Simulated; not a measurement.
Relaxed-ion elastic tensor of FeS₂ in space group Pnnm (No. 58; Fe on 2a, S on 4g) in GPa (Voigt order), r²SCAN in a plane-wave PAW code; density 4.93 g/cm³, 13.48 Å³ per atom.

|  | 1 | 2 | 3 | 4 | 5 | 6 |
|---|---|---|---|---|---|---|
| 1 | 321 | 33.3 | 102 | 0.0 | 0.0 | 0.0 |
| 2 | 33.3 | 416 | 38.2 | 0.0 | 0.0 | 0.0 |
| 3 | 102 | 38.2 | 313 | 0.0 | 0.0 | 0.0 |
| 4 | 0.0 | 0.0 | 0.0 | 106 | 0.0 | 0.0 |
| 5 | 0.0 | 0.0 | 0.0 | 0.0 | 151 | 0.0 |
| 6 | 0.0 | 0.0 | 0.0 | 0.0 | 0.0 | 147 |

### Question
Is the crystal mechanically stable?

### Answer
Yes: the smallest eigenvalue of C is 106 GPa.

### Question
Work out the Voigt, Reuss and Hill averages.

### Answer
K_V = 155, K_R = 155, K_H = 155; G_V = 139, G_R = 133, G_H = 136 GPa.

### Question
Give Young's modulus, Poisson's ratio, Pugh's ratio and the universal anisotropy index.

### Answer
E = 9KG/(3K + G) = 316 GPa; ν = 0.16; K/G = 1.14 (brittle by the Pugh limit of 1.75); A_U = 5G_V/G_R + K_V/K_R − 6 = 0.23.

### Question
Estimate the sound speeds and the Debye temperature.

### Answer
v_l = √((K + 4G/3)/ρ) = 8270 m/s, v_t = √(G/ρ) = 5260 m/s, mean 5780 m/s; Θ = (h/k)(3n/4πV)^(1/3) v_m = 723 K.

### Question
How much does each axis shrink under pressure?

### Answer
Linear compressibilities β_i = Σ_j S_ij (j = 1 to 3): x 2.2, y 2.0, z 2.2 per TPa.

The r²SCAN relaxation kept the symmetry of its start; of distortions, only those at the zone centre were tested. The workflow began spin-polarised and lost its moments.

Potentials: the later of the program's two PAW sets.
